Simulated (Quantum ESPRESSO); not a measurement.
## MgBe$_{5}$N$_{4}$ (changed cell): field gradients at the nuclei

```xyz
10
Lattice="2.9219 0.0000 0.0000 -1.4609 2.5304 0.0000 0.0000 0.0000 10.3791" Properties=species:S:1:pos:R:3 pbc="T T T"
Mg     0.0000     1.6869     0.8018
Be     1.4609     0.8435     9.3245
Be     1.4609     0.8435     6.0211
Be     0.0000     1.6869     4.5079
Be     0.0000     0.0000     3.0230
Be     0.0000     0.0000     7.7910
N      0.0000     0.0000    -0.4144
N      0.0000     0.0000     5.1751
N      0.0000     1.6869     2.8324
N      1.4609     0.8435     7.6438
```
The cell was made here from a computed Materials Project entry: one of 6 Be replaced by Mg, cell and atoms relaxed (PBE without dispersion, pw.x of a modified build of Quantum ESPRESSO, symmetry kept). The parent is Be3N2 in P6₃/mmc; whether this form has been observed was not checked. The swapped cell is a model, not a known phase. Stability against distortions was not tested.

Principal values are ordered |Vxx| ≤ |Vyy| ≤ |Vzz|, η = (Vxx − Vyy)/Vzz, and C_Q = eQVzz/h is given by its size. Cores are frozen. Against all-electron runs on small test molecules, this scheme's |Vzz| missed by under 1 % on N. Mg, Be had no test against all-electron runs.

Quadrupole moments taken as inputs (sizes, barn, from the tables of PySCF and pymatgen): ²⁵Mg 0.199, ⁹Be 0.0529, ¹⁴N 0.0204.

### Question
What do the calculations give at each independent site (field gradients by PBE PAW (JTH datasets; density from pw.x of Quantum ESPRESSO, gradients reconstructed from it by a script), 25 Ha, k-mesh 9×9×3 through Γ)?

### Answer
```csv
site,site symmetry,Vzz (10²¹ V/m²),η_Q,∣C_Q∣ (MHz)
Mg (atom 1),3m,-2.64,0.00,12.7 (²⁵Mg)
Be1 (atom 2),3m,-0.21,0.00,0.27 (⁹Be)
Be2 (atom 3),3m,-0.72,0.00,0.92 (⁹Be)
Be3 (atom 4),3m,-0.37,0.00,0.47 (⁹Be)
Be4 (atom 5),3m,1.21,0.00,1.55 (⁹Be)
Be5 (atom 6),3m,1.32,0.00,1.69 (⁹Be)
N1 (atom 7),3m,2.24,0.00,1.10 (¹⁴N)
N2 (atom 8),3m,-1.46,0.00,0.72 (¹⁴N)
N3 (atom 9),3m,1.82,0.00,0.90 (¹⁴N)
N4 (atom 10),3m,1.39,0.00,0.68 (¹⁴N)
```
